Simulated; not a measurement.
A starting guess for ZrO₂:

```
CELL_PARAMETERS angstrom
      4.90544     0.00000     0.00000
      0.00000     4.90544     0.00000
      0.00000     0.00000     3.15913
ATOMIC_POSITIONS crystal
  Zr 0.00000 0.00000 0.00000
  Zr 0.50000 0.50000 0.50000
  O  0.30496 0.30496 0.00000
  O  0.80496 0.19504 0.50000
  O  0.19504 0.80496 0.50000
  O  0.69504 0.69504 0.00000
```

### Question
What pressure and largest force component does plane-wave PAW r²SCAN find here?

### Answer
5.2 GPa and 0.09 eV/Å.

### Question
Cell and atoms are relaxed under the start's symmetry. What changes?

### Answer
The volume grows by 1.5 % and the energy changes by -15 meV/atom; space group P4_2/mnm. Structure at the end of this first relaxation, on a coarse k-mesh:
```
CELL_PARAMETERS angstrom
      4.86736     0.00000     0.00000
      0.00000     4.86736     0.00000
      0.00000     0.00000     3.25710
ATOMIC_POSITIONS crystal
  Zr 0.00000 0.00000 0.00000
  Zr 0.50000 0.50000 0.50000
  O  0.30574 0.30574 0.00000
  O  0.80574 0.19426 0.50000
  O  0.19426 0.80574 0.50000
  O  0.69426 0.69426 0.00000
```

The cell is a constructed one: a structure type filled with these elements; the Crystallography Open Database copy checked does not list it. It is not the phase usual at ambient conditions (space group No. 14). Symmetry was held in the r²SCAN relaxation; its stability against distortions is not shown here. No spin polarisation was allowed.

Potentials: the later of the program's two PAW sets.
